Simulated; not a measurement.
Computed with DFT PBEsol, scalar-relativistic, plane waves, PAW.

Plane waves to 420 eV, a k mesh through Γ of 6×6×6 on the computed 4-atom cell and Gaussian smearing (0.10 eV); no spin polarisation.

Structure with the computed forces (eV/Å) in the last three columns:

```xyz
4
Lattice="-0.1488 5.5572 5.7283 5.7132 -0.2975 5.8771 5.5111 5.5038 -0.0954" Properties=species:S:1:pos:R:3:forces:R:3 pbc="T T T" pressure_GPa=-0.07
Cs    0.0379    0.1204    0.0228   -0.0270   -0.0690   -0.0200
Rb    2.7580    2.7012    2.8293    0.0150    0.0150    0.0320
Rb    8.3202    7.9452    8.6473   -0.0010    0.0600   -0.0030
Rb    5.4972    5.3786    5.7656    0.0130   -0.0050   -0.0080
```

Stress tensor (GPa, compression positive):

```
-0.07  0.09  0.00
 0.09 -0.08  0.07
 0.00  0.07 -0.07
```

The PBEsol single point behind this (4 atoms in its input) took 72 s (wall time) on one thread (processor not recorded). The program was a development build.
